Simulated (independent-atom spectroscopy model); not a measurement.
**Neutron scattering length density of Li₁₄P₂N₆O₃**

Material: Li₁₄P₂N₆O₃, density 2.13 g/cm³ (from a DFT-relaxed cell). Calculated from tabulated bound coherent scattering lengths (real part) and cross sections, with absorption scaled as 1/v; nuclear scattering only.

Wavelength 6 Å.

```
Scattering length density                                : 2.52 × 10⁻⁶ Å⁻²
Absorption coefficient                                   : 14.7 cm⁻¹
Incoherent coefficient                                   : 0.0700 cm⁻¹
N × coherent cross section (no crystal structure)        : 0.404 cm⁻¹
1/e length, absorption and incoherent                    : 0.678 mm
X-ray scattering length density at Cu Kα (rₑNΣf₁, Henke) : 17.3 × 10⁻⁶ Å⁻²
```
